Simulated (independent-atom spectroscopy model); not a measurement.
**X-ray reflectivity of IrO₂ / CaF₂ / Ru / SiC**

Model calculation of the specular X-ray reflectivity by Parratt recursion with Névot-Croce roughness and Henke factors; no beam divergence or background; θ is the grazing angle of incidence, not 2θ. Photon energy 6930.3 eV; layers from the top.

```
layer  density (g/cm³)  thickness (nm)  roughness of its top (nm)
 IrO₂             10.2            35.4                       0.62
 CaF₂             2.74             6.7                       0.28
   Ru            10.91            22.3                       0.34
  SiC             3.21       substrate                       0.79
```

(θ (°), log₁₀ R): (0.070, -0.01), (0.090, -0.02), (0.110, -0.02), (0.130, -0.02), (0.150, -0.03), (0.170, -0.03), (0.190, -0.04), (0.210, -0.04), (0.230, -0.05), (0.250, -0.05), (0.270, -0.06), (0.290, -0.07), (0.310, -0.07), (0.330, -0.08), (0.350, -0.09), (0.370, -0.10), (0.390, -0.12), (0.410, -0.14), (0.430, -0.17), (0.450, -0.21), (0.470, -0.30), (0.490, -0.50), (0.510, -0.63), (0.530, -0.72), (0.550, -1.20), (0.570, -1.13), (0.590, -0.93), (0.610, -1.15), (0.630, -1.95), (0.650, -1.47), (0.670, -1.39), (0.690, -1.46), (0.710, -1.68), (0.730, -2.28), (0.750, -1.81), (0.770, -1.67), (0.790, -2.06), (0.810, -2.21), (0.830, -1.93), (0.850, -2.09)

The reflectivity stays below one half from 0.47° on. Away from its ends the grid shows 4 minima deeper than 0.02 in log₁₀ R, and log₁₀ R is -2.1 at 0.85°. Above the critical angle this step would barely resolve the fastest fringes.
